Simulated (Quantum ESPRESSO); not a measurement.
**Electric field gradients in LiBH4 (changed cell)**

```yaml
crystal:
  lattice:
    - [4.18000, 0.00000, 0.00000]
    - [-2.09000, 3.61999, 0.00000]
    - [0.00000, 0.00000, 6.70992]
  atoms:
    - { symbol: Li, position: [0.33333, 0.66667, 0.00588] }
    - { symbol: Li, position: [0.66667, 0.33333, 0.50588] }
    - { symbol: B, position: [0.33333, 0.66667, 0.55779] }
    - { symbol: B, position: [0.66667, 0.33333, 0.05779] }
    - { symbol: H, position: [0.33333, 0.66667, 0.37035] }
    - { symbol: H, position: [0.66667, 0.33333, 0.87035] }
    - { symbol: H, position: [0.17467, 0.34935, 0.61833] }
    - { symbol: H, position: [0.82533, 0.17467, 0.11833] }
    - { symbol: H, position: [0.65065, 0.82533, 0.61833] }
    - { symbol: H, position: [0.82533, 0.65065, 0.11833] }
    - { symbol: H, position: [0.17467, 0.82533, 0.61833] }
    - { symbol: H, position: [0.34935, 0.17467, 0.11833] }
```
The cell was made here from a computed Materials Project entry: H5 and its equivalents moved by 0.04 Å along (0.00, 0.00, -1.00), space group kept. The parent is LiBH4 in P6₃mc; whether this form has been observed was not checked. Stability against distortions was not tested.

Convention: |Vzz| is the largest principal value, η_Q = (Vxx − Vyy)/Vzz, |C_Q| = |eQVzz/h|. Cores are frozen. Against all-electron runs on small test molecules, this scheme's |Vzz| missed by −3 to +1 % on H.

Quadrupole moments taken as inputs (sizes, barn, from the tables of PySCF and pymatgen): ⁷Li 0.0401, ¹¹B 0.0406, ²H 0.00286.

Question: What do the calculations give at each independent site (field gradients by the PAW reconstruction of the field gradient on a scalar-relativistic PBE ground state (a modified build of Quantum ESPRESSO, JTH datasets), 30 Ha, k-mesh 6×6×4 through Γ)?

Answer: 
```tsv
site	site symmetry	Vzz (a.u.)	η_Q	∣C_Q∣ (MHz)
Li (atoms 1, 2)	3m	under 0.02	–	under 0.19 (⁷Li)
B (atoms 3, 4)	3m	under 0.02	–	under 0.19 (¹¹B)
H1 (atoms 5, 6)	3m	0.160	0.00	0.11 (²H)
H2 (atoms 7, 8, 9, 10, 11, 12)	m	0.179	0.08	0.12 (²H)
```
